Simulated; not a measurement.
# Formation energy of CrB-type RaSn

Level of theory: DFT, PBE, scalar-relativistic, no spin polarisation; plane waves to 600 eV with PAW datasets, 8×8×8 k-mesh, Gaussian smearing of 0.05 eV; PAW files: the program's generated set soft_2.

This is a trial structure made by placing the elements on a prototype's sites, so it needn't be the stable form.

The structure is orthorhombic, space group Cmcm (No. 63). The conventional cell has a = 5.512 Å, b = 13.079 Å, c = 4.815 Å, α = 90.00°, β = 90.00°, γ = 90.00°. Ra (site symmetry m2m) has 7 Sn at 3.76 to 3.86 Å and 2 Ra at 4.30 Å as nearest neighbours. Around Sn (site symmetry m2m) lie 2 Sn at 3.04 Å. (Neighbours are counted to 15 % beyond the shortest distance.)

The elements were computed in their standard states with the same datasets, cutoff and functional (metals past bismuth relaxed, though not below 94.5 % of their measured volumes, the rest of the way estimated from pressure and bulk modulus). Tin is taken as white (β) tin. Total energies depend on the potentials used, so only differences within one code and one set of settings carry meaning.

Energy of the relaxed cell (4 atoms, smearing extrapolated to zero): -42767.124 eV. Elements, in eV/atom: Ra -15358.192, Sn -6024.173.

What is the formation energy?

[-42767.124 − (2 × -15358.192 + 2 × -6024.173)] / 4 = -0.60 eV/atom, or -58 kJ per mole of atoms.

The value is for 0 K, without zero-point energy. A negative value shows stability against the elements alone, not against other compounds or structures.

For elements this heavy, spin–orbit coupling would shift levels and gaps; it isn't included here.

Cost: the PBE single point behind this (4 atoms in its input) needed 7.2 min (wall time) on 2 threads (processor not recorded). The program was a development build.
